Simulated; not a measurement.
With LDA (plane waves, PAW), TaP in the tetragonal phase (I4_1md; Ta on 4a, P on 4a) relaxes to a = 3.291 Å, c = 11.207 Å. P has 6 nearest neighbours from 2.49 Å (trigonal prismatic). Its formation energy from the elements is -1.05 eV/atom, with no fitted shifts.

Electronic character: no gap, with almost no states at the Fermi level (zero-gap or semimetallic).

The bulk modulus is 2250 kbar. The highest mode at Γ lies at 51.5 meV.

The first step of the workflow began from a Materials Project structure, measured or hypothetical; the Crystallography Open Database copy checked does not list it. COD files the formula under space group No. 141. Its standing as an ambient phase is unchecked. The LDA relaxation kept the symmetry of its start; its stability against distortions is not shown here. No spin polarisation was allowed. A small band overlap can be real or an error of a semilocal functional. The references are the lowest solids computed at this level, not always the standard phases. Scalar-relativistic: spin–orbit coupling is off unless named, which matters more the heavier the elements.

Potentials: the earlier of the program's two PAW sets. The files were generated under PBE; for other functionals the program regenerates the frozen cores, and for LDA and PBEsol the local potential too.
